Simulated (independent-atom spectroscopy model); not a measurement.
X-ray reflectivity of Ga₂O₃ / Al₂O₃

Simulated: specular X-ray reflectivity by Parratt recursion with Névot-Croce roughness and Henke factors; no beam divergence or background; θ is the grazing angle of incidence, not 2θ. Photon energy 10000 eV; layers from the top.

```
layer  density (g/cm³)  thickness (nm)  roughness of its top (nm)
Ga₂O₃             5.79             1.7                       0.57
Al₂O₃             3.95       substrate                       0.57
```

(θ (°), log₁₀ R): (0.100, 0.00), (0.150, -0.01), (0.200, -0.01), (0.250, -0.69), (0.300, -1.27), (0.350, -1.64), (0.400, -1.92), (0.450, -2.15), (0.500, -2.34), (0.550, -2.52), (0.600, -2.69), (0.650, -2.84), (0.700, -2.98), (0.750, -3.12), (0.800, -3.25), (0.850, -3.39), (0.900, -3.52), (0.950, -3.64), (1.000, -3.77), (1.050, -3.90), (1.100, -4.03), (1.150, -4.17), (1.200, -4.30), (1.250, -4.43), (1.300, -4.57), (1.350, -4.71), (1.400, -4.85), (1.450, -5.00), (1.500, -5.15), (1.550, -5.30), (1.600, -5.45), (1.650, -5.60), (1.700, -5.76), (1.750, -5.91), (1.800, -6.07), (1.850, -6.23), (1.900, -6.38), (1.950, -6.54), (2.000, -6.69), (2.050, -6.83), (2.100, -6.97), (2.150, -7.10), (2.200, -7.23), (2.250, -7.35), (2.300, -7.47), (2.350, -7.59), (2.400, -7.70), (2.450, -7.82), (2.500, -7.93), (2.550, -8.05), (2.600, -8.17), (2.650, -8.29), (2.700, -8.41), (2.750, -8.54), (2.800, -8.68), (2.850, -8.81), (2.900, -8.95)

The reflectivity stays below one half from 0.25° on. Away from its ends the grid shows no minima deeper than 0.02 in log₁₀ R, and log₁₀ R is -9.0 at 2.9°.
